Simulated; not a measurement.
# RaS (WC-type structure)

Method: PBE, scalar-relativistic; no spin polarisation; PAW, 600 eV, Γ-centred 6×6×6 mesh, 0.05 eV Gaussian smearing; PAW files: the program's generated set soft_2.

```
Ra S
1.0
     4.49437    0.00000    0.00000
    -2.24719    3.89224    0.00000
     0.00000    0.00000    4.08741
Ra S
1 1
Direct
  0.00000 0.00000 0.00000
  0.66667 0.33333 0.50000
```

This is a trial structure: the heavier alkaline earths' oxides and chalcogenides take the rock-salt structure.

Cell and atoms are those of this level's equilibrium.

Elastic constants come from the stress of slightly strained cells with relaxed atoms, in GPa, Voigt order xx, yy, zz, yz, xz, xy in the Cartesian frame of the vectors above.

```
56.2 29.4 14.7  0.0  0.0  0.0
29.4 56.2 14.7  0.0  0.0  0.0
14.7 14.7 95.0  0.0  0.0  0.0
 0.0  0.0  0.0 12.6  0.0  0.0
 0.0  0.0  0.0  0.0 12.6  0.0
 0.0  0.0  0.0  0.0  0.0 13.4
```

Problem. Work out the Voigt, Reuss and Hill moduli.

Solution. Voigt: K = (C11 + C22 + C33 + 2(C12 + C13 + C23))/9 = 36 GPa, G = (C11 + C22 + C33 − C12 − C13 − C23 + 3(C44 + C55 + C66))/15 = 17.6 GPa. Reuss, from the compliances S = C⁻¹: K = 36 GPa, G = 14.9 GPa. Hill means: K = 36 GPa, G = 16.3 GPa.

Problem. And Young's modulus, Poisson's ratio, Pugh's ratio and the anisotropy?

Solution. E = 9KG/(3K + G) = 42 GPa, ν = (3K − 2G)/(6K + 2G) = 0.30, K/G = 2.20 (over the 1.75 that Pugh's rule, made for metals, takes as the line between brittle and ductile), universal anisotropy index 5G_V/G_R + K_V/K_R − 6 = 0.94. The eigenvalues of C are 12.6, 12.6, 13.4, 27, 69, 112 GPa, all positive.

Problem. What sound velocities and Debye temperature follow for a polycrystal?

Solution. With a density of 5.993 g/cm³ (mean mass 129.0 u, 35.75 Å³/atom), K = 35.8 and G = 16.27 GPa from the unrounded constants, v_l = √((K + 4G/3)/ρ) = 3100 m/s and v_t = √(G/ρ) = 1650 m/s. The mean [(1/v_l³ + 2/v_t³)/3]^(−1/3) is 1840 m/s, and θ_D = (ħ/k_B)(6π²/V)^(1/3) v_m ≈ 170 K, with V the volume an atom. This is the low-temperature, elastic estimate.

The equation of state, an independent route, gives B0 = 36 GPa; its match is the Reuss value, 36 GPa, which holds for uniform pressure.

For elements this heavy, spin–orbit coupling would shift levels and gaps; it isn't included here.

Wall-clock times with 2 atoms in the input, where recorded: PBE fixed-volume relaxation (7 runs), 13 to 22 s each; PBE single point, 38 s; PBE elastic-constant run, 1.7 min. They ran on 2 threads (processor not recorded). The times give a sense of scale, and aren't a controlled comparison. The program was a development build.
